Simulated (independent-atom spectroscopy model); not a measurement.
## Microprobe k-ratios of WSe₂

Material: WSe₂, density 9.32 g/cm³ (nominal value). Simulated microprobe data: single-scattering Monte Carlo (8000 tracks, Dirac elastic cross sections, Joy-Luo stopping), k-ratios against notional pure-element standards, absorption on the way out, no fluorescence or Coster-Kronig feeding. H to Be give no line.

Beam 5 keV at normal incidence, take-off angle 52.5°.

```csv
line,mass share (%),k-ratio,k / mass fraction,escaping fraction,mean depth (nm)
W Mα,53.8,0.454,0.84,0.92,30
Se Lα,46.2,0.510,1.10,0.94,32
```

Run: 0.15 s of CPU time on 1 thread of Intel(R) Xeon(R) Processor @ 2.60GHz (shared host), peak memory 0.87 GiB. The time includes the standards where they had not yet been cached.
